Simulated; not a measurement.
Unnamed-code input:

Unnamed-code input:
```yaml
crystal:
  lattice:
    - [0.0, 2.694, 2.694]
    - [2.694, 0.0, 2.694]
    - [2.694, 2.694, 0.0]
  atoms:
    - { symbol: Cd, position: [0.0, 0.0, 0.0] }
    - { symbol: F, position: [0.25, 0.25, 0.25] }
    - { symbol: F, position: [0.75, 0.75, 0.75] }
kpoints:
  mp_grid: { grid: [8, 8, 8] }
basis: { xc_grid: 2 }
hamiltonian:
  xc: pbesol
  pseudopotentials: { kind: paw }
scf:
  occupations: { method: gaussian, width: 0.05 }
relax:
  f_tol: 0.02
  max_steps: 150
  cell: {}
output: { eigenvalues: true }
```

Output (shortened):

```
Relaxation: its limit of steps is 150 (relax.max_steps)
Pseudopotentials: kind: paw
Pseudopotential: Cd, paw, valence charge 20
Pseudopotential: F, paw, valence charge 7
Functional definition: PBEsol
Crystal: 3 atoms, lattice volume = 39.104 Å³
Basis set: ecut = 420 eV, 749 PW (Γ), exchange–correlation on 54×54×54 points (8 copies of the dense FFT grid, shifted against one another)
Bands: 21, of which v1, the nominal top of the filled ones, is band 17 counted from 1 (16 counted from 0)
Symmetry: 48 space group operations
Space group: Fm-3m (ITA 225), of the structure as read, at distance tolerance 3.4e-5 Å
k-points: 29 of 512
PAW frozen core: Cd, regenerated for the run's functional, and the local potential with it
PAW frozen core: F, regenerated for the run's functional, and the local potential with it
Initial wavefunctions: pseudopotential atomic-orbital guess
Eigensolver: davidson
Functional: x = pbesol(κ = 0.804, μ = 0.12345679012345678), c = pbesol(β = 0.046)
SCF iter   1: F=—  HF=-9785.883482 eV  |F-HF|=—  |Δ(HF+E_count)|=         —  Δρ=1.67e-2  dr2=7.02e-2  ethr=1.77e-3  ⟨swp⟩=5.7  Hψ=2450  notcnv=0
all-band conjugate gradients solve this SCF's bands
preconditioner: auto → none
SCF iter   2: F=—  HF=-9785.867959 eV  |F-HF|=—  |Δ(HF+E_count)|=   1.55e-2  Δρ=8.21e-3  dr2=1.51e-2  ethr=2.07e-4  ⟨swp⟩=2.0  Hψ=1334  notcnv=0
SCF iter   3: F=—  HF=-9785.863448 eV  |F-HF|=—  |Δ(HF+E_count)|=   4.51e-3  Δρ=8.47e-4  dr2=1.51e-4  ethr=4.43e-5  ⟨swp⟩=2.0  Hψ=1080  notcnv=0
SCF iter   4: F=—  HF=-9785.863462 eV  |F-HF|=—  |Δ(HF+E_count)|=   1.32e-5  Δρ=3.91e-4  dr2=2.14e-5  ethr=4.45e-7  ⟨swp⟩=2.1  Hψ=828  notcnv=0
SCF iter   5: F=—  HF=-9785.863500 eV  |F-HF|=—  |Δ(HF+E_count)|=   3.79e-5  Δρ=1.32e-5  dr2=2.41e-8  ethr=6.29e-8  ⟨swp⟩=2.8  Hψ=1109  notcnv=0
SCF iter   6: F=-9785.863500 eV  HF=-9785.863500 eV  |F-HF|=4.29e-9  |Δ(HF+E_count)|=   7.88e-8  Δρ=2.96e-6  dr2=9.86e-10  ethr=7.08e-11  ⟨swp⟩=2.0  Hψ=2020  notcnv=0
SCF 1 converged in 6 iterations: F = -9785.863500 eV  dr2 = 9.86e-10
relax step   1: F+E_penalty+E_count = -9785.86349960 eV  Δ(F+E_penalty+E_count) = +0.000e0 eV  max|allowed force component| = 4.240e-18 eV/Å  Δτ_max = 0.0000 Å  P = -0.245 GPa  Ω = 39.104 Å³  (6 SCF iters, dr2 threshold 1.00e-7 eV, accepted)
density extrapolation: transplant  |δρ|_rms = 8.205e-2 e/Å³  SAD shift = 3.222e-3 e/Å³
Crystal: 3 atoms, lattice volume = 39.022 Å³
Initial density: handed on by an earlier stage of this run
Initial wavefunctions: those handed on with the density
iter 1 solved again at ethr=1.52e-7 eV; its pass at ethr=3.10e-3 eV (dr2=5.16e-5 eV) is discarded
SCF iter   1: F=—  HF=-9785.863898 eV  |F-HF|=—  |Δ(HF+E_count)|=         —  Δρ=2.60e-4  dr2=3.98e-5  ethr=1.52e-7  ⟨swp⟩=2.3  Hψ=2935  notcnv=0
preconditioner: auto → none
SCF iter   2: F=—  HF=-9785.863928 eV  |F-HF|=—  |Δ(HF+E_count)|=   2.94e-5  Δρ=2.29e-4  dr2=9.28e-6  ethr=1.17e-7  ⟨swp⟩=2.0  Hψ=928  notcnv=0
SCF iter   3: F=—  HF=-9785.863925 eV  |F-HF|=—  |Δ(HF+E_count)|=   2.56e-6  Δρ=5.67e-5  dr2=8.36e-7  ethr=2.73e-8  ⟨swp⟩=2.0  Hψ=965  notcnv=0
SCF iter   4: F=-9785.863925 eV  HF=-9785.863925 eV  |F-HF|=4.23e-8  |Δ(HF+E_count)|=   2.71e-7  Δρ=1.90e-5  dr2=8.70e-8  ethr=4.43e-10  ⟨swp⟩=5.0  Hψ=2465  notcnv=0
SCF 2 converged in 4 iterations: F = -9785.863925 eV  dr2 = 8.70e-8
relax step   2: F+E_penalty+E_count = -9785.86392482 eV  Δ(F+E_penalty+E_count) = -4.252e-4 eV  max|allowed force component| = 3.161e-17 eV/Å  Δτ_max = 0.0000 Å  P = -0.002 GPa  Ω = 39.022 Å³  energy of the carried Pulay correction = +3.620e-4 eV  (4 SCF iters, dr2 threshold 1.50e-7 eV, accepted)
Crystal: 3 atoms, lattice volume = 39.022 Å³
Initial wavefunctions: pseudopotential atomic-orbital guess (no wavefunctions were taken with the density)
iter 1 solved again at ethr=1.52e-8 eV; its pass at ethr=3.10e-3 eV (dr2=5.18e-6 eV) is discarded
SCF iter   1: F=—  HF=-9785.863603 eV  |F-HF|=—  |Δ(HF+E_count)|=         —  Δρ=1.53e-5  dr2=5.77e-8  ethr=1.52e-8  ⟨swp⟩=3.0  Hψ=4156  notcnv=0
preconditioner: auto → none
SCF iter   2: F=—  HF=-9785.863644 eV  |F-HF|=—  |Δ(HF+E_count)|=   4.09e-5  Δρ=8.21e-6  dr2=1.07e-8  ethr=1.70e-10  ⟨swp⟩=2.0  Hψ=986  notcnv=0
SCF iter   3: F=—  HF=-9785.863644 eV  |F-HF|=—  |Δ(HF+E_count)|=   4.85e-9  Δρ=1.93e-6  dr2=9.40e-10  ethr=3.14e-11  ⟨swp⟩=2.7  Hψ=1085  notcnv=0
SCF iter   4: F=—  HF=-9785.863644 eV  |F-HF|=—  |Δ(HF+E_count)|=  3.09e-11  Δρ=1.13e-6  dr2=3.37e-10  ethr=2.76e-12  ⟨swp⟩=2.1  Hψ=967  notcnv=0
SCF iter   5: F=-9785.863644 eV  HF=-9785.863644 eV  |F-HF|=1.27e-11  |Δ(HF+E_count)|=  5.46e-11  Δρ=1.94e-7  dr2=5.69e-12  ethr=1.00e-12  ⟨swp⟩=4.0  Hψ=2924  notcnv=0
SCF 3 converged in 5 iterations: F = -9785.863644 eV  dr2 = 5.69e-12
relax step   3: F+E_penalty+E_count = -9785.86364378 eV  Δ(F+E_penalty+E_count) = +2.810e-4 eV  max|allowed force component| = 2.776e-17 eV/Å  Δτ_max = 0.0000 Å  P = -0.020 GPa  Ω = 39.022 Å³  stress off target by 1.96e-2 GPa  SCF on the basis re-selected at this cell (its energy is not comparable with the rows above)  (5 SCF iters)
basis re-selected at this cell: Δ(F+E_penalty+E_count) = +2.810e-4 eV, ΔP = -0.017 GPa vs the last step
the relaxation is at rest under the 48 symmetry operations that the run kept from its start: a minimum is not shown …
SCF converged after 5 iterations
Stability not checked (too_few_readings)
Free energy (F): -9785.863644 eV
Harris-Foulkes:  -9785.863644 eV  (|F-HF|=1.27e-11)
Internal energy: -9785.863644 eV  (E = F + TS)
E sigma→0 (E₀):  -9785.863644 eV
Fermi energy:    7.815734 eV
--- Per-component energies (eV) ---
  E_band       = -482.964901
  E_kinetic    = 916.819257
  E_local      = -4228.586285  (includes V_loc(G=0)·N_el)
  E_nonlocal   = 187.996415
  E_hartree    = 1869.632912
  E_xc         = -331.104835
  E_vxc        = -421.757066  (∫ρ·V_xc dr)
  E_paw        = -4404.542022  (= ΣΔE_a)
  E_vpaw       = -676.707184  (= ΣTr[D̂ρ^β])
  E_aug_tail   = 0.004032  (compensation charges beyond the density's cutoff)
  E_ewald      = -3796.509963
  E_core_change = 0.426845  (= ΣΔE_core)
  E_smearing   =  0.000000  (= −TS)
  E_closure    =  0.000000  (closes the sum)
  Σ components = -9785.863644   (vs F -9785.863644, Δ=0.00e0)
  [band-id]    e_kinetic+e_local+e_nonlocal+2·e_hartree+e_vxc+e_vpaw+e_augmentation_tail = -482.965007   (vs E_band -482.964901, Δ=-1.06e-4)
--- Forces (eV/Å), atoms counted from 1 ---
  atom   1  Cd     0.00000000     0.00000000     0.00000000
  atom   2  F      0.00000000     0.00000000     0.00000000
  atom   3  F      0.00000000     0.00000000     0.00000000
  max |Σ_I F_I| component: 1.39e-17 eV/Å
--- Stress (GPa, compression-positive) ---
       -0.019643       0.000000       0.000000
        0.000000      -0.019643       0.000000
        0.000000       0.000000      -0.019643
  P = ⅓ Tr σ = -0.0196 GPa (-0.196 kbar)
  The stress holds the Pulay correction. Without it, at fixed plane waves, as pw.x and ABINIT print it: P = -0.7244 GPa
  The stress includes an estimate of the error left by incomplete SCF convergence (largest component 0.0001 GPa).
--- Band table (eV; the first three rows and the last of 29) ---
  k-point 0: bands = ["-91.9082", "-53.0439", "-53.0439", "-53.0439", "-14.3798", "-13.2440", "0.7142", "0.7142", "0.7142", "1.9732", "1.9732", "5.3387", "5.3387", "5.3387", "5.8575", "5.8575", "5.8575", "9.2864", "18.8562", "18.8562", "18.8562"]
  k-point 1: bands = ["-91.9081", "-53.0443", "-53.0440", "-53.0440", "-14.3285", "-13.2894", "0.7745", "0.7745", "0.8832", "1.9541", "1.9541", "4.8556", "5.2358", "5.2358", "5.7402", "5.8650", "5.8650", "9.8780", "18.1424", "19.0898", "19.0898"]
  k-point 2: bands = ["-91.9081", "-53.0452", "-53.0442", "-53.0442", "-14.1891", "-13.4122", "0.9143", "0.9143", "1.3390", "1.9378", "1.9378", "4.1085", "4.9503", "4.9503", "5.2033", "5.8976", "5.8976", "11.1949", "16.9729", "19.6938", "19.6938"]
  k-point 28: bands = ["-91.9080", "-53.0457", "-53.0457", "-53.0449", "-13.7625", "-13.7625", "1.3021", "1.6637", "1.7107", "1.8584", "1.8584", "2.8208", "3.7310", "4.7869", "4.7869", "5.7210", "6.3435", "14.3316", "17.6389", "17.8865", "17.8865"]
  band table: 21 of 21 bands, residual norms ≤ 1.0e-3 eV
--- Relaxed structure (2 steps of the walk, 2 accepted, 1 SCFs on fresh bases) ---
  F+E_penalty+E_count = -9785.86364378 eV   max|allowed force component| = 2.776e-17 eV/Å   (the final SCF, on the basis selected at the relaxed cell)
to start a new deck from the relaxed geometry:
  cell:  # Å, volume = 39.0222 Å³
    - [0.0, 2.6921171993977695, 2.6921171993977695]
    - [2.6921171993977695, 0.0, 2.6921171993977695]
    - [2.6921171993977695, 2.6921171993977695, 0.0]
  atoms:
    - { symbol: Cd, position: [0.0, 0.0, 0.0] }
    - { symbol: F, position: [0.25, 0.25, 0.25] }
    - { symbol: F, position: [0.75, 0.75, 0.75] }
```

Cost: about 5 core-seconds (a rough figure) on shared cores.

The PBEsol relaxation kept the symmetry of its start. Spin–orbit coupling is left out wherever it is not named.

Potentials: the later of the program's two PAW sets.

The unnamed code is a plane-wave DFT program.
